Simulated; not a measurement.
InSb:
```cif
data_In4Sb4
_chemical_formula_sum 'In4 Sb4'
_space_group_name_H-M_alt 'P 1'
_space_group_IT_number 1
_cell_length_a 4.60284
_cell_length_b 4.60284
_cell_length_c 15.09362
_cell_angle_alpha 90.000
_cell_angle_beta 90.000
_cell_angle_gamma 120.000
loop_
_space_group_symop_operation_xyz
  'x, y, z'
loop_
_atom_site_label
_atom_site_type_symbol
_atom_site_fract_x
_atom_site_fract_y
_atom_site_fract_z
_atom_site_occupancy
In1 In 0.66667 0.33333 0.99990 1
Sb1 Sb 0.66667 0.33333 0.18770 1
In2 In 0.00000 0.00000 0.25034 1
Sb2 Sb 0.00000 0.00000 0.43705 1
In3 In 0.33333 0.66667 0.49990 1
Sb3 Sb 0.33333 0.66667 0.68770 1
In4 In 0.00000 0.00000 0.75034 1
Sb4 Sb 0.00000 0.00000 0.93705 1
```

Relaxed with PBEsol. Plane-wave PAW PBEsol gives no gap.

Q: What gap does HSE06 give on the same cell (PAW)?

A: 0.42 eV. The hybrid was solved on a coarser mesh and at special points; its gap is the smallest among all of these. On such a mesh it can open a false gap in a semimetal.

```csv
k,v1 PBEsol,c1 PBEsol,v1 HSE06,c1 HSE06
Γ,0.00,0.00,0.00,0.42
A,-0.20,0.45,?,?
K,-1.44,1.55,?,?
H,-1.74,1.75,?,?
M,-1.01,0.59,?,?
L,-1.25,1.06,-1.35,1.69
```

Q: Top valence (v1) and lowest conduction level (c1) in eV from each method's valence maximum (which need not be a listed point): supply the withheld HSE06 values.

A: 
- M, v1 HSE06: -1.09
- M, c1 HSE06: 1.23
- K, v1 HSE06: -1.55
- K, c1 HSE06: 2.22
- H, v1 HSE06: -1.87
- H, c1 HSE06: 2.37
- A, v1 HSE06: -0.22
- A, c1 HSE06: 1.11

Cost on shared cores: the PBEsol run (SCF on a 10×10×3 mesh, then bands and DOS) about 7 core-minutes (a rough figure), the HSE06 run (SCF on 4×4×1, then a few points) very roughly 6 core-minutes; the tasks are unlike.

Space group P6_3mc. The start of the workflow was typed in or built on a structure type; neither database checked (COD, Materials Project) lists it. It is not the phase usual at ambient conditions (space group No. 216). The cell was relaxed with PBEsol under the symmetry of its start; of distortions, only those at the zone centre were tested. Spin–orbit coupling is left out wherever it is not named.

Potentials: the earlier of the program's two PAW sets. The files were generated under PBE; for other functionals the program regenerates the frozen cores, and for LDA and PBEsol the local potential too.
